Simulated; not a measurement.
## Bi: structures and their energies

7 relaxations of Bi ended in 4 distinct structures. Level of theory: PBEsol-D3(BJ) (plane waves to 420 eV, PAW, scalar-relativistic).

| # | space group | Pearson | type | E − E(lowest) (eV/atom) | V (Å³/atom) | runs ending here |
|---|---|---|---|---|---|---|
| 1 | R-3m | hR2 | – | 0.00 | 32.56 | 3 |
| 2 | Cmmm (nearly P6/mmm) | oS2 | – | 0.00 | 30.58 | 1 |
| 3 | Cmcm | oS4 | – | 0.01 | 31.13 | 1 |
| 4 | Cmce | oS8 | – | 0.02 | 30.95 | 2 |

All are gapless at this level. R-3m, hR2 is the lowest of the structures calculated here, level within the accuracy with Cmmm (nearly P6/mmm), oS2; Cmcm, oS4.

```cif
data_Bi6
_chemical_formula_sum 'Bi6'
_space_group_name_H-M_alt 'R-3m :H'
_space_group_IT_number 166
_space_group_name_Hall '-R 3 2"'
_cell_length_a 4.47242
_cell_length_b 4.47242
_cell_length_c 11.27916
_cell_angle_alpha 90.000
_cell_angle_beta 90.000
_cell_angle_gamma 120.000
loop_
_atom_site_label
_atom_site_type_symbol
_atom_site_symmetry_multiplicity
_atom_site_Wyckoff_symbol
_atom_site_fract_x
_atom_site_fract_y
_atom_site_fract_z
_atom_site_occupancy
Bi1 Bi 6 c 0.00000 0.00000 0.23966 1
```
(The calculation used a cell of 2 atoms; values per cell refer to that cell.)

Each run could gain symmetry but not lose that of its start, so entries can be saddle points. From databases, or of a type measured for this composition: R-3m, hR2; the others are generated cells (placed on structure types, drawn at random, substituted or restacked) that were not matched to a known phase here. Static energies at zero pressure. Each cell has its own k-point mesh; energy differences are given only to the digits this allows. No spin polarisation in the result.
